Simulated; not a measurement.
K: reading a single point

```xyz
4
Lattice="-2.7209 2.7209 5.4418 2.7209 -2.7209 5.4417 2.7209 2.7209 0.0000" Properties=species:S:1:pos:R:3 pbc="T T T"
K     2.5076    2.7385    0.2936
K     2.7462    0.4415    2.7623
K     2.6586    0.2592    8.3804
K     0.0302    0.2293    5.8760
```

Single point with PBEsol, no spin polarisation. Cutoff 420 eV, PAW datasets, 3×3×5 (shifted by 0.5, 0.5, 0.5 steps) k mesh, fermi-dirac filling (width 0.1 eV).

**Question.** What happens at the Fermi level?

**Answer.** It is a metal, with about 3.5 states/eV a cell as the mean within 0.25 eV of the Fermi level, mostly K s (86 %).

**Question.** Is the cell too large or too small?

**Answer.** The pressure is 6.1 GPa (compression positive), so with the atoms held at these fractions the cell would first expand.

**Question.** What do density and ELF say about some of the short contacts?

**Answer.** K–K at 3.38 Å: least valence density 0.05 e/Å³ and ELF 0.03 there. These are pseudo-fields; inside the PAW spheres they differ from the all-electron ones.

**Question.** Where is the largest force?

**Answer.** The largest is on K2: 0.51 eV/Å, components (-0.07, -0.11, 0.50). It makes 147° with the line to a nearest neighbour, K1 at 3.38 Å, pointing away from it.

Origin: a known structure type with other elements, at an estimated volume, so it need not be a known compound. Caveats: the k mesh is coarse if the cell is a metal.

The run behind this (4 atoms in its input) took 39 s of wall time on one thread (processor not recorded). The program was a development build.
